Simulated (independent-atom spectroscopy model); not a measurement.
X-ray fluorescence of Y₄CdPt

Material: Y₄CdPt, density 6.827 g/cm³ (from a DFT-relaxed cell). Calculated with the Sherman equation for a thick sample under monochromatic light: primary fluorescence only, ideal detector. Only a fixed set of main lines is modelled (Kα, Kβ; from Sc Lℓ, Lη, Lα, Lβ1-4,6,15, Lγ1-3; from Gd Mα and Mβ, which are rough), and Siegbahn partners within 80 eV are merged at their weighted mean. Lines under 1 keV or 0.3 % are left out.

Input settings:

```yaml
task: "xrf"
elements: ["Y", "Cd", "Pt"]
counts: [4, 1, 1]
density: 6.827   # g/cm^3
photon_energy: 22.163   # keV
incidence_angle: 90   # deg
take_off_angle: 30   # deg
```

Conditions: 22.163 keV photons, incidence 90°, take-off 30° from the surface.

```
energy (keV)  assignment  relative intensity  depth (μm)
       1.922     Y Lα1,2                0.30        0.68
       8.266       Pt Lℓ                0.33         4.2
       9.362      Pt Lα2                0.90         5.5
       9.443      Pt Lα1                 8.1         5.6
      10.854      Pt Lβ4                0.79         7.5
      11.071      Pt Lβ1                 7.2         7.8
      11.235      Pt Lβ3                0.99         8.1
      11.248   Pt Lβ2,15                 2.4         8.1
      12.942      Pt Lγ1                 1.4         7.7
      14.933     Y Kα1,2               100.0         8.1
      16.734     Y Kβ1,3                19.9          10
      17.013       Y Kβ2                 2.8          10
```

The depth is the 1/e sampling depth of each line in this geometry.

Question: How do the shares of the listed intensity compare with the atomic fractions?

Answer: Y: 84.8 % of the intensity, 66.7 % of the atoms; Pt: 15.2 % of the intensity, 16.7 % of the atoms. Excitation, fluorescence yield and absorption in the matrix differ from line to line. No peak is listed for Cd (not excited, outside the range or under the cut).
